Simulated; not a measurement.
# GeS: from a starting cell to a relaxed one

The start is a generated cell, GeS placed in the MnP structure type. The cell and all atomic positions are relaxed at zero pressure with PBEsol (plane waves to 420 eV, PAW, scalar-relativistic). The first steps use a coarse 4×7×4 k-mesh.

The start:
```yaml
crystal:
  lattice:
    - [5.46611, 0.00000, 0.00000]
    - [0.00000, 3.31642, 0.00000]
    - [0.00000, 0.00000, 6.15605]
  atoms:
    - { symbol: Ge, position: [0.50560, 0.25000, 0.69520] }
    - { symbol: Ge, position: [0.00560, 0.25000, 0.80480] }
    - { symbol: Ge, position: [0.49440, 0.75000, 0.30480] }
    - { symbol: Ge, position: [0.99440, 0.75000, 0.19520] }
    - { symbol: S, position: [0.68790, 0.25000, 0.06960] }
    - { symbol: S, position: [0.18790, 0.25000, 0.43040] }
    - { symbol: S, position: [0.31210, 0.75000, 0.93040] }
    - { symbol: S, position: [0.81210, 0.75000, 0.56960] }
```

```yaml
outcome: The space group stays Pnma (No. 62) (the run could not lower it), with 8 atoms in the primitive cell
energy_released: 0.84 eV/atom
Shortest distances (start → end): "The closest pairs of elements (up to four, under 3.6 Å), start → end: Ge–S 2.38 → 2.45 Å; S–S 2.78 → 3.45 Å; Ge–Ge 2.82 → 3.24 Å"
optimiser_moves: 44
```

It ends as:

```cif
data_Ge4S4
_chemical_formula_sum 'Ge4 S4'
_space_group_name_H-M_alt 'Pnma'
_space_group_IT_number 62
_space_group_name_Hall '-P 2ac 2n'
_cell_length_a 7.65229
_cell_length_b 3.67193
_cell_length_c 5.49677
_cell_angle_alpha 90.000
_cell_angle_beta 90.000
_cell_angle_gamma 90.000
loop_
_atom_site_label
_atom_site_type_symbol
_atom_site_symmetry_multiplicity
_atom_site_Wyckoff_symbol
_atom_site_fract_x
_atom_site_fract_y
_atom_site_fract_z
_atom_site_occupancy
Ge1 Ge 4 c 0.11800 0.25000 0.67841 1
S1 S 4 c 0.17036 0.25000 0.11866 1
```

Final values are on a 5×9×6 k-mesh of the relaxed cell. No spin polarisation in the result.

The run could not lose the symmetry of its start.

The first start was generated by placing the elements on the sites of a structure type. A measured structure of GeS has the same space group, Pnma (No. 62); the sites were not compared with it.
